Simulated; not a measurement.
The calculation used an electronic-structure code, DFT PBE, scalar-relativistic, plane waves, PAW. No spin polarisation.

A search for ZnSi₂N relaxed 22 candidates briefly (structure types from databases with the species swapped, cells proposed by chemical analogy and random cells on Wyckoff sites, of up to 16 atoms) and refined the best few, then tested the leader with random kicks and phonons.

The zero of energy is the elements' standard structures at the same level (N₂ as a molecule); no fitted shifts are applied.

Task: What is the best cell found for ZnSi₂N?

Result: Space group Pmm2 (No. 25), orthorhombic, a = 3.709 Å, b = 5.816 Å, c = 5.509 Å. Around Zn on its first site lie 2 N at 2.21 Å and 2 Si at 2.51 Å; around Zn on its second site lie 2 N at 2.09 Å and 2 Si at 2.46 Å; Si on its first site is surrounded by 2 N at 1.77–1.78 Å and 2 Si at 2.33 Å; Si on its second site is surrounded by 2 Si at 2.33 Å, 2 Zn at 2.46–2.51 Å and 1 Si at 2.52 Å; N on its first site is surrounded by 2 Si at 1.77 Å and 2 Zn at 2.21 Å; 1 more site not described. It came from a cell proposed by chemical analogy (Pmm2), after a further fall when its atoms were moved at random. Its energy over the elements is −0.16 eV/atom, and it has no gap on the mesh. Its phonons show no mode under −5 cm⁻¹ on the q points computed, but dip to 19i cm⁻¹ between them, so its stability is open. With its atoms moved at random it came back.

```
Zn Si N
1.0
     3.70876    0.00000    0.00000
     0.00000    5.81609    0.00000
     0.00000    0.00000    5.50893
Zn Si N
2 4 2
Cartesian
  1.8544 2.9080 5.1978
  1.8544 0.0000 4.9792
  0.0000 4.3642 2.9838
  0.0000 1.4519 2.9838
  1.8544 4.5540 1.5804
  1.8544 1.2621 1.5804
  0.0000 2.9080 3.9978
  0.0000 0.0000 4.0213
```

It is the lowest that this search found, not a proven ground state; larger cells weren't tried, and a mixture of other phases may lie lower. The zero gap may come from the functional, which often closes small gaps, or the cell may be a true semimetal. The runs of the search kept here took about 100 CPU minutes on Intel(R) Xeon(R) 6975P-C (Granite Rapids), a shared host. Some candidate types were left out of the draw beforehand, so a known form may be missing.
